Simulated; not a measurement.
## ThAs in the zincblende structure

Level of theory: DFT, PBEsol, scalar-relativistic, no spin polarisation; plane waves to 420 eV with PAW datasets, Γ-centred 8×8×8 mesh, 0.05 eV Gaussian smearing; PAW files: the program's generated set soft_2.

```
Th As
1.0
     0.00000    3.27581    3.27581
     3.27581    0.00000    3.27581
     3.27581    3.27581    0.00000
Th As
1 1
Cartesian
  0.0000 0.0000 0.0000
  1.6379 1.6379 1.6379
```

This is a trial structure; measured cells of the compound in the Crystallography Open Database are in space group Fm-3m (rock salt).

The cell has space group F-43m (read at 0.01 Å). In it the stress is 0.00, 0.00, 0.00, 0.00, 0.00, 0.00 GPa and the largest force component 0.000 eV/Å. Each change below starts from this cell, without further relaxation. Stress is in GPa, positive in compression, in the order xx, yy, zz, yz, xz, xy; energies are counted from the cell above and are free energies with the smearing's entropy, which match forces and stress in a metal.

Problem. What happens when atom 2 (As) is moved by 0.05 Å along y?

Solution. The energy changes by 8.7 meV per cell, and the force on it along the shift is -0.347 eV/Å (−F/u = 6.94 eV/Å²). Stress: 0.07, 0.03, 0.07, 0.00, -1.33, 0.00.
```tsv
atom	Fx (eV/Å)	Fy	Fz
Th1	0.000	0.347	0.000
As2	0.000	-0.347	0.000
```
In a harmonic crystal the energy would rise by −½F·u = ½ × 6.94 × 0.05² eV = 8.7 meV, which matches.

Problem. What stress follows from an engineering strain of -1 % in xy, atoms carried along?

Solution. 0.01, 0.01, 0.01, 0.00, 0.00, 0.48 GPa; the energy changes by 1.0 meV per cell.
```tsv
atom	Fx (eV/Å)	Fy	Fz
Th1	0.000	0.000	-0.117
As2	0.000	0.000	0.117
```
The change of the stress over the strain gives a clamped-atom stiffness of about 48 GPa for this component.
In a harmonic crystal the energy would rise by V(½Cε² − σ₀ε), with σ₀ the stress of the unstrained cell, = 1.0 meV, which matches.

These numbers lack spin–orbit coupling. The cell is a metal with an odd number of electrons, and spin polarisation wasn't tried.

Timing: 3 timed runs behind this (PBEsol single point; inputs of 2 atoms) took 3.5 to 6.5 s of wall time each, on 4 threads of Arm Neoverse V1. Launch command: `dft run input.yaml --threads 4 --pin off --max-ram 4096MiB --backend cpu --events-out ev --progress --plain --runs-dir out`. The hosts were shared, and the program was a development build.
